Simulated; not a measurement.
Ga:
```cif
data_Ga4
_chemical_formula_sum 'Ga4'
_space_group_name_H-M_alt 'Cmcm'
_space_group_IT_number 63
_space_group_name_Hall '-C 2c 2'
_cell_length_a 2.74149
_cell_length_b 8.04200
_cell_length_c 3.29598
_cell_angle_alpha 90.000
_cell_angle_beta 90.000
_cell_angle_gamma 90.000
loop_
_atom_site_label
_atom_site_type_symbol
_atom_site_symmetry_multiplicity
_atom_site_Wyckoff_symbol
_atom_site_fract_x
_atom_site_fract_y
_atom_site_fract_z
_atom_site_occupancy
Ga1 Ga 4 c 0.00000 0.13336 0.75000 1
```
(The calculation used a cell of 2 atoms; values per cell refer to that cell.)

Relaxed with PBE+D3(BJ).

Question: Which orbitals make up the states near the Fermi level in PBE+D3(BJ) (plane waves, PAW)?

Answer: Within 0.5 eV of the Fermi level: Ga 4p 71 %, Ga 4s 27 %. Projections are on Löwdin-orthogonalised atomic valence shells; empty p or d shells of many metals are not among them.

Question: Tabulate the density of states.

Answer: States/eV per cell of 2 atoms, in 0.25 eV bins, energy from the Fermi level.

```csv
E (eV),total,Ga 4p,Ga 4s,Ga 3d
-7.85,0.45,0.23,0.21,0.00
-7.60,0.45,0.24,0.21,0.00
-7.35,0.49,0.25,0.23,0.01
-7.10,0.50,0.26,0.24,0.01
-6.85,0.53,0.26,0.25,0.01
-6.60,0.55,0.27,0.27,0.01
-6.35,0.58,0.27,0.30,0.01
-6.10,0.65,0.28,0.36,0.01
-5.85,0.64,0.27,0.36,0.01
-5.60,0.59,0.26,0.32,0.01
-5.35,0.55,0.24,0.30,0.01
-5.10,0.55,0.25,0.29,0.01
-4.85,0.58,0.28,0.29,0.01
-4.60,0.56,0.27,0.28,0.01
-4.35,0.56,0.29,0.26,0.00
-4.10,0.57,0.31,0.25,0.00
-3.85,0.58,0.33,0.24,0.00
-3.60,0.61,0.37,0.24,0.00
-3.35,0.63,0.39,0.23,0.00
-3.10,0.64,0.41,0.22,0.00
-2.85,0.66,0.44,0.21,0.00
-2.60,0.71,0.49,0.21,0.00
-2.35,0.67,0.49,0.18,0.00
-2.10,0.64,0.49,0.15,0.00
-1.85,0.82,0.63,0.18,0.01
-1.60,0.86,0.65,0.20,0.01
-1.35,0.83,0.63,0.19,0.01
-1.10,0.79,0.60,0.18,0.00
-0.85,0.75,0.57,0.17,0.00
-0.60,0.64,0.48,0.15,0.00
-0.35,0.63,0.47,0.15,0.00
-0.10,0.66,0.48,0.17,0.00
0.15,0.71,0.50,0.19,0.00
0.40,0.85,0.56,0.26,0.00
0.65,0.84,0.56,0.25,0.00
0.90,0.79,0.54,0.21,0.00
1.15,0.79,0.55,0.20,0.00
1.40,0.83,0.59,0.20,0.00
1.65,0.90,0.65,0.20,0.00
1.90,0.95,0.70,0.20,0.00
2.15,1.05,0.79,0.21,0.00
2.40,0.99,0.75,0.19,0.00
2.65,0.95,0.72,0.18,0.00
2.90,0.92,0.69,0.17,0.00
3.15,0.89,0.67,0.17,0.00
3.40,0.88,0.67,0.16,0.00
3.65,0.86,0.65,0.16,0.00
3.90,0.81,0.61,0.15,0.00
4.15,0.81,0.61,0.14,0.00
4.40,0.81,0.62,0.14,0.00
4.65,0.91,0.68,0.14,0.00
```

The workflow started from an entry of the Crystallography Open Database (COD, 248 K), which files this formula under 4 space groups. It is not the phase usual at ambient conditions (space group No. 64). The cell keeps a stress of up to 0.3 GPa. The PBE+D3(BJ) relaxation kept the symmetry of its start; its stability against distortions is not shown here. The pairwise dispersion correction was not fitted to metals. Spin–orbit coupling is left out wherever it is not named.

Potentials: the later of the program's two PAW sets.
